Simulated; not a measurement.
Mo₂CH₂O₂:
```xyz
7
Lattice="2.9554 0.0000 0.0000 -1.4777 2.5595 0.0000 0.0000 0.0000 41.0000" Properties=species:S:1:pos:R:3 pbc="T T F"
H      0.0000     0.0000    16.8579
O      0.0000     0.0000    17.8280
Mo     1.4777     0.8532    19.2498
C      0.0000     0.0000    20.5000
Mo     0.0000     1.7063    21.7502
O      0.0000     0.0000    23.1720
H      0.0000     0.0000    24.1421
```
Free-standing layer in the xy plane with vacuum along z and no interaction between images.

Relaxed with r²SCAN+D4. Special points in fractions of this cell's reciprocal vectors: Γ (0.000, 0.000, 0.000); M (0.500, 0.000, 0.000); K (0.333, 0.333, 0.000).

### Question
List the band energies nearest the Fermi level at these points for DFT-r²SCAN+D4 with PAW potentials.

### Answer
In eV from the Fermi level; about four levels below and three above (degenerate sets whole), none deeper than 8.9 eV; points with the same levels are listed once.

| k | below | above |
|---|---|---|
| Γ | -0.23 -0.23 -0.01 0.00 | 1.20 1.20 1.32 |
| M | -5.83 -4.42 -4.38 -0.07 | 1.10 1.56 1.74 |
| K | -5.85 -5.85 -5.63 -1.82 -1.82 | 0.45 0.61 0.61 |

Space group P-3m1 (M2XT2 MXene (hcp sites)-type). The layer was typed in or built on a layer type; whether it exists free-standing was not checked. Symmetry was held in the r²SCAN+D4 relaxation; its stability against distortions is not shown here. The run is not spin-polarised. No Hubbard U is applied. Spin–orbit coupling is left out wherever it is not named.

Potentials: the later of the program's two PAW sets.
